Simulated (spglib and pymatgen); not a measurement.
**Ni$_{3}$Sn$_{4}$ in C2/m**

```cif
data_Ni6Sn8
_chemical_formula_sum 'Ni6 Sn8'
_space_group_name_H-M_alt 'C2/m'
_space_group_IT_number 12
_space_group_name_Hall '-C 2y'
_cell_length_a 12.21015
_cell_length_b 4.05457
_cell_length_c 5.19593
_cell_angle_alpha 90.000
_cell_angle_beta 105.031
_cell_angle_gamma 90.000
loop_
_atom_site_label
_atom_site_type_symbol
_atom_site_symmetry_multiplicity
_atom_site_Wyckoff_symbol
_atom_site_fract_x
_atom_site_fract_y
_atom_site_fract_z
_atom_site_occupancy
Ni1 Ni 2 a 0.00000 0.00000 0.00000 1
Ni2 Ni 4 i 0.21584 0.00000 0.33644 1
Sn1 Sn 4 i 0.07265 0.50000 0.31357 1
Sn2 Sn 4 i 0.17212 0.00000 0.81256 1
```

Q: How many optical modes are there at Γ, of which symmetry, and which show in IR and Raman spectra?

A: Point group 2/m, 7 atoms in the primitive cell, 21 modes. Γ = 6Ag + 3Bg + 4Au + 8Bu. Acoustic: Au + 2Bu. IR active: 3Au + 6Bu. Raman active: 6Ag + 3Bg. Silent: none. (Labels as in phonopy's character tables, standard setting.)

Structure: Materials Project mp-20174, relaxed with DFT. (spglib and pymatgen; tolerance 0.01 Å.)
